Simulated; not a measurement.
SrO (rock salt, Fm-3m), a = b = c = 5.123 Å, α = β = γ = 90.00°; the cell used has 2 atoms.

Relaxed with PBEsol.

Decompose the optical modes at the zone centre into irreducible representations, and say which are infrared and Raman allowed.

Point group m-3m: Γ_opt = T1u. Infrared: T1u. Raman: none.

Assign frequencies (DFPT, PBEsol in a plane-wave PAW code; without the LO–TO term).

T1u 203 cm⁻¹.

Symmetry was held in the PBEsol relaxation; phonons on a q-mesh show no instability.

Potentials: the earlier of the program's two PAW sets. The files were generated under PBE; for other functionals the program regenerates the frozen cores, and for LDA and PBEsol the local potential too.
